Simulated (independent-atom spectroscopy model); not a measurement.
Photoelectron survey of ErSF

Material: ErSF, density 7.584 g/cm³ (from a cell in the Crystallography Open Database). Simulated survey. Each area is atoms × Dirac-Hartree-Slater cross section × dipole angular factor (unpolarised light) × TPP-2M mean free path, with flat transmission and tabulated elemental binding energies, so there are no chemical shifts. The TPP-2M gap parameter is set to 0, which shortens the paths if the solid is an insulator. Listed are full shells bound by more than 14 eV, with kinetic energy above 150 eV and area above 1 % of the strongest (a doublet is listed only if both partners pass the cuts on binding and kinetic energy, and then whole if its stronger partner passes 1 %); Auger lines and the 2s levels of N, O and F are left out, and shallow levels are bands in real solids.

Conditions: photon energy 1486.7 eV, 90° between source and analyser.

Peaks as binding energy (eV) (assignment, relative intensity): 24.7 (Er 5p3/2, 5.3), 31.4 (Er 5p1/2, 2.6), 50.6 (Er 5s, 2.8), 162.5 (S 2p3/2, 8.5), 163.6 (S 2p1/2, 4.4), 167.6 (Er 4d, 100.0), 230.9 (S 2s, 12.5), 320.2 (Er 4p3/2, 34.1), 366.2 (Er 4p1/2, 14.8), 449.8 (Er 4s, 12.5), 685.4 (F 1s, 27.5).
